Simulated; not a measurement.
CdTe (wurtzite, P6_3mc) is relaxed with the unnamed program at the r²SCAN level (PAW). What lattice parameters of the conventional cell result?

a = 4.632 Å, c = 7.595 Å.

Is it a metal or does it have a gap at this level?

A gap of 1.21 eV, direct.

The workflow started from a Materials Project entry (that database holds measured and hypothetical structures alike); the Crystallography Open Database copy checked does not list it. It is not the phase usual at ambient conditions (space group No. 216). The r²SCAN relaxation kept the symmetry of its start; whether a distortion lowers the energy is not shown. Scalar-relativistic: spin–orbit coupling is off unless named, which matters more the heavier the elements.

Potentials: the later of the program's two PAW sets.
